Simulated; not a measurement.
A run. Input:

Input:
```yaml
crystal:
  lattice:
    - [12.3667569903, 0.0, 0.0]
    - [0.0, 15.349616634, 0.0]
    - [0.0, 0.0, 3.5406043384]
  atoms:
    - { symbol: Zr, position: [0.6560526788, 0.475171661, 0.5] }
    - { symbol: Zr, position: [0.3439473212, 0.524828339, 0.5] }
    - { symbol: Zr, position: [0.1560526788, 0.024828339, 0.0] }
    - { symbol: Zr, position: [0.8439473212, 0.975171661, 0.0] }
    - { symbol: Zr, position: [0.5749682588, 0.2509807032, 0.5] }
    - { symbol: Zr, position: [0.4250317412, 0.7490192968, 0.5] }
    - { symbol: Zr, position: [0.0749682588, 0.2490192968, 0.0] }
    - { symbol: Zr, position: [0.9250317412, 0.7509807032, 0.0] }
    - { symbol: Zr, position: [0.0859265987, 0.4183655324, 0.5] }
    - { symbol: Zr, position: [0.9140734013, 0.5816344676, 0.5] }
    - { symbol: Zr, position: [0.5859265987, 0.0816344676, 0.0] }
    - { symbol: Zr, position: [0.4140734013, 0.9183655324, 0.0] }
    - { symbol: Zr, position: [0.9662302361, 0.1097018645, 0.5] }
    - { symbol: Zr, position: [0.0337697639, 0.8902981355, 0.5] }
    - { symbol: Zr, position: [0.4662302361, 0.3902981355, 0.0] }
    - { symbol: Zr, position: [0.5337697639, 0.6097018645, 0.0] }
    - { symbol: Zr, position: [0.2977118722, 0.295623211, 0.5] }
    - { symbol: Zr, position: [0.7022881278, 0.704376789, 0.5] }
    - { symbol: Zr, position: [0.7977118722, 0.204376789, 0.0] }
    - { symbol: Zr, position: [0.2022881278, 0.795623211, 0.0] }
    - { symbol: Zr, position: [0.3740696602, 0.0808616853, 0.5] }
    - { symbol: Zr, position: [0.6259303398, 0.9191383147, 0.5] }
    - { symbol: Zr, position: [0.8740696602, 0.4191383147, 0.0] }
    - { symbol: Zr, position: [0.1259303398, 0.5808616853, 0.0] }
    - { symbol: S, position: [0.9224408227, 0.2907786811, 0.5] }
    - { symbol: S, position: [0.0775591773, 0.7092213188, 0.5] }
    - { symbol: S, position: [0.4224408227, 0.2092213189, 0.0] }
    - { symbol: S, position: [0.5775591773, 0.7907786812, 0.0] }
    - { symbol: S, position: [0.7466455227, 0.079176937, 0.5] }
    - { symbol: S, position: [0.2533544773, 0.920823063, 0.5] }
    - { symbol: S, position: [0.2466455227, 0.420823063, 0.0] }
    - { symbol: S, position: [0.7533544773, 0.579176937, 0.0] }
    - { symbol: S, position: [0.1803706972, 0.1516884115, 0.5] }
    - { symbol: S, position: [0.8196293028, 0.8483115885, 0.5] }
    - { symbol: S, position: [0.6803706972, 0.3483115885, 0.0] }
    - { symbol: S, position: [0.3196293028, 0.6516884115, 0.0] }
kpoints:
  mp_grid: { grid: [4, 3, 12] }
  band_path:
    path:
      - [[0.0, 0.0, 0.0], [0.5, 0.0, 0.0], [0.5, 0.5, 0.0], [0.0, 0.5, 0.0], [0.0, 0.0, 0.0], [0.0, 0.0, 0.5], [0.5, 0.0, 0.5], [0.5, 0.5, 0.5], [0.0, 0.5, 0.5], [0.0, 0.0, 0.5]]  # Γ-X-S-Y-Γ-Z-U-R-T-Z
      - [[0.5, 0.0, 0.0], [0.5, 0.0, 0.5]]  # X-U
      - [[0.0, 0.5, 0.0], [0.0, 0.5, 0.5]]  # Y-T
      - [[0.5, 0.5, 0.0], [0.5, 0.5, 0.5]]  # S-R
    npoints: 5
hamiltonian:
  xc: r2scan
  pseudopotentials: { kind: paw }
scf:
  n_extra_bands: 40
  convergence: { dr2_threshold: 0.0000000001 }
  occupations: { method: gaussian, width: 0.05 }
checkpoint: { write: metal.run }
output:
  forces: true
  stress: true
  eigenvalues: true
  cutoff_correction: 700 eV
  dos:
    e_range: [-15.0, 12.0]
    de: 0.05
    nscf_kmesh: { grid: [5, 4, 18] }
    projected: { site_lists: { cell: [S, Zr] } }
```

Output (shortened):

```
Pseudopotential: Zr, paw, valence charge 12
Pseudopotential: S, paw, valence charge 6
Functional definition: r2SCAN
Crystal: 36 atoms, lattice volume = 672.095 Å³
Basis set: ecut = 500 eV, 17131 PW (Γ), exchange–correlation on 384×480×108 points (64 copies of the dense FFT grid, shifted against one another)
Bands: 220, of which v1, the nominal top of the filled ones, is band 180 counted from 1 (179 counted from 0)
Symmetry: 8 space group operations
Space group: Pnnm (ITA 58), of the structure as read, at distance tolerance 8.8e-5 Å
k-points: 42 of 144
SCF iter   1: F=—  HF=-111594.404309 eV  |F-HF|=—  |Δ(HF+E_count)|=         —  Δρ=8.39e-3  dr2=5.46e-1  dr2_τ=3.11e-1  ethr=1.77e-3  ⟨swp⟩=6.6  Hψ=37672  notcnv=0  defer=344
preconditioner: auto → Kerker (q_TF=auto, 2.459 Å⁻¹)
SCF iter   2: F=—  HF=-111595.634766 eV  |F-HF|=—  |Δ(HF+E_count)|=    1.23e0  Δρ=5.50e-3  dr2=2.10e-1  dr2_τ=6.10e-3  ethr=1.52e-4  ⟨swp⟩=2.0  Hψ=18292  notcnv=0  defer=1312
SCF iter   3: F=—  HF=-111595.638801 eV  |F-HF|=—  |Δ(HF+E_count)|=   4.04e-3  Δρ=1.10e-3  dr2=1.33e-2  dr2_τ=3.35e-3  ethr=5.84e-5  ⟨swp⟩=3.0  Hψ=15834  notcnv=0  defer=1312
SCF iter   4: F=—  HF=-111595.640103 eV  |F-HF|=—  |Δ(HF+E_count)|=   1.30e-3  Δρ=4.66e-4  dr2=2.32e-3  dr2_τ=8.59e-5  ethr=3.70e-6  ⟨swp⟩=2.0  Hψ=10957  notcnv=0  defer=1312
SCF iter   5: F=—  HF=-111595.640253 eV  |F-HF|=—  |Δ(HF+E_count)|=   1.50e-4  Δρ=1.35e-4  dr2=2.84e-4  dr2_τ=3.91e-5  ethr=6.45e-7  ⟨swp⟩=2.0  Hψ=11467  notcnv=0  defer=1312
SCF iter   6: F=—  HF=-111595.640267 eV  |F-HF|=—  |Δ(HF+E_count)|=   1.39e-5  Δρ=4.54e-5  dr2=1.97e-5  dr2_τ=1.46e-6  ethr=7.88e-8  ⟨swp⟩=2.0  Hψ=10353  notcnv=0  defer=1312
SCF iter   7: F=—  HF=-111595.639816 eV  |F-HF|=—  |Δ(HF+E_count)|=   4.51e-4  Δρ=1.31e-5  dr2=1.74e-6  dr2_τ=1.37e-7  ethr=5.46e-9  ⟨swp⟩=2.0  Hψ=15407  notcnv=0  defer=1312
SCF iter   8: F=—  HF=-111595.639817 eV  |F-HF|=—  |Δ(HF+E_count)|=   4.81e-7  Δρ=4.61e-6  dr2=4.82e-7  dr2_τ=4.48e-8  ethr=4.82e-10  ⟨swp⟩=2.0  Hψ=15359  notcnv=0  defer=1312
SCF iter  12: F=-111595.639817 eV  HF=-111595.639817 eV  |F-HF|=0.00e0  |Δ(HF+E_count)|=  1.46e-11  Δρ=3.91e-8  dr2=1.74e-11  dr2_τ=2.78e-12  ethr=1.00e-12  ⟨swp⟩=12.3  Hψ=39925  notcnv=0
SCF 1 converged in 12 iterations: F = -111595.639817 eV  dr2 = 1.74e-11
NSCF: frozen V_eff on 64 k-points
NSCF: frozen V_eff on 90 k-points
SCF converged after 12 iterations
Free energy (F): -111595.639817 eV
Harris-Foulkes:  -111595.639817 eV  (|F-HF|=0.00e0)
Internal energy: -111595.610192 eV  (E = F + TS)
E sigma→0 (E₀):  -111595.625004 eV
Entropy (-TS):   -0.029625 eV (-0.823 meV/atom)
Estimated correction to a cutoff of 700 eV: -0.077251 eV
Fermi energy:    14.983725 eV
--- Per-component energies (eV) ---
  E_band       = -1927.594152
  E_kinetic    = 9333.847381
  E_local      = -15057.727772  (includes V_loc(G=0)·N_el)
  E_nonlocal   = 2242.107420
  E_hartree    = 4726.710352
  E_xc         = -4869.243227
  E_vxc        = -6243.370198  (∫ρ·V_xc dr)
  E_paw        = -78620.544296  (= ΣΔE_a)
  E_vpaw       = -2007.335377  (= ΣTr[D̂ρ^β])
  E_aug_tail   = 0.000239  (compensation charges beyond the density's cutoff)
  E_vtau       = 351.463466  (kinetic-family band-sum trace: ∫τ·v_τ [+ j·A + Jᵃ·Aᵃ] dr)
  E_ewald      = -29345.489289
  E_core_change = -5.271001  (= ΣΔE_core)
  E_smearing   = -0.029625  (= −TS)
  E_closure    =  0.000000  (closes the sum)
  Σ components = -111595.639817   (vs F -111595.639817, Δ=0.00e0)
  [band-id]    e_kinetic+e_local+e_nonlocal+2·e_hartree+e_vxc+e_vpaw+e_augmentation_tail+e_vtau = -1927.594138   (vs E_band -1927.594152, Δ=1.46e-5)
--- Forces (eV/Å), atoms counted from 1 ---
  atom   1  Zr     0.00236908    -0.00218548     0.00000000
  atom   2  Zr    -0.00236908     0.00218548     0.00000000
  atom   3  Zr     0.00236908     0.00218548     0.00000000
  atom   4  Zr    -0.00236908    -0.00218548     0.00000000
  atom   5  Zr    -0.00146757    -0.00406518     0.00000000
  atom   6  Zr     0.00146757     0.00406518     0.00000000
  atom   7  Zr    -0.00146757     0.00406518     0.00000000
  atom   8  Zr     0.00146757    -0.00406518     0.00000000
  atom   9  Zr     0.00145863    -0.00011578     0.00000000
  atom  10  Zr    -0.00145863     0.00011578     0.00000000
  atom  11  Zr     0.00145863     0.00011578     0.00000000
  atom  12  Zr    -0.00145863    -0.00011578     0.00000000
  atom  13  Zr     0.00060358    -0.00398250     0.00000000
  atom  14  Zr    -0.00060358     0.00398250     0.00000000
  atom  15  Zr     0.00060358     0.00398250     0.00000000
  atom  16  Zr    -0.00060358    -0.00398250     0.00000000
  atom  17  Zr     0.00068001    -0.00183399     0.00000000
  atom  18  Zr    -0.00068001     0.00183399     0.00000000
  atom  19  Zr     0.00068001     0.00183399     0.00000000
  atom  20  Zr    -0.00068001    -0.00183399     0.00000000
  atom  21  Zr     0.00092482     0.00304585     0.00000000
  atom  22  Zr    -0.00092482    -0.00304585     0.00000000
  atom  23  Zr     0.00092482    -0.00304585     0.00000000
  atom  24  Zr    -0.00092482     0.00304585     0.00000000
  atom  25  S     -0.00190259    -0.00006250     0.00000000
  atom  26  S      0.00190259     0.00006250     0.00000000
  atom  27  S     -0.00190259     0.00006250     0.00000000
  atom  28  S      0.00190259    -0.00006250     0.00000000
  atom  29  S      0.00153726     0.00267082     0.00000000
  atom  30  S     -0.00153726    -0.00267082     0.00000000
  atom  31  S      0.00153726    -0.00267082     0.00000000
  atom  32  S     -0.00153726     0.00267082     0.00000000
  atom  33  S     -0.00048911    -0.00146265     0.00000000
  atom  34  S      0.00048911     0.00146265     0.00000000
  atom  35  S     -0.00048911     0.00146265     0.00000000
  atom  36  S      0.00048911    -0.00146265     0.00000000
  max |Σ_I F_I| component: 2.60e-18 eV/Å
--- Stress (GPa, compression-positive) ---
        0.013070       0.000000       0.000000
        0.000000       0.004387       0.000000
        0.000000       0.000000      -0.000898
  P = ⅓ Tr σ = 0.0055 GPa (0.055 kbar)
--- Band table (eV; the first three rows and the last of 42) ---
  k-point 0: bands = ["-35.6923", "-35.6884", "-35.6793", "-35.6778", "-35.6578", "-35.6540", "-35.6502", "-35.6434", "-35.6383", "-35.6363", "-35.6355", "-35.6348", "-35.5053", "-35.5040", "-35.5007", "-35.5000", "-35.2948", "-35.2944", "-35.2882", …
  k-point 1: bands = ["-35.6899", "-35.6861", "-35.6776", "-35.6762", "-35.6565", "-35.6529", "-35.6491", "-35.6428", "-35.6369", "-35.6350", "-35.6342", "-35.6337", "-35.5036", "-35.5024", "-35.4992", "-35.4986", "-35.2948", "-35.2944", "-35.2874", …
  k-point 2: bands = ["-35.6833", "-35.6800", "-35.6730", "-35.6716", "-35.6529", "-35.6498", "-35.6464", "-35.6413", "-35.6329", "-35.6314", "-35.6308", "-35.6307", "-35.4988", "-35.4980", "-35.4953", "-35.4949", "-35.2947", "-35.2944", "-35.2852", …
  k-point 41: bands = ["-35.6514", "-35.6514", "-35.6495", "-35.6495", "-35.6417", "-35.6417", "-35.6402", "-35.6402", "-35.6165", "-35.6165", "-35.6163", "-35.6163", "-35.4788", "-35.4788", "-35.4788", "-35.4788", "-35.2952", "-35.2952", "-35.2765", …
```

Cost: about 60 core-minutes (a rough figure) on shared cores.

The first step of the workflow began from a Materials Project structure, measured or hypothetical; the Crystallography Open Database copy checked does not list it. Its standing as an ambient phase is unchecked. The r²SCAN relaxation kept the symmetry of its start; whether a distortion lowers the energy is not shown. No spin polarisation was allowed. Spin–orbit coupling is left out wherever it is not named.

Potentials: the later of the program's two PAW sets.

The program is a plane-wave DFT code.
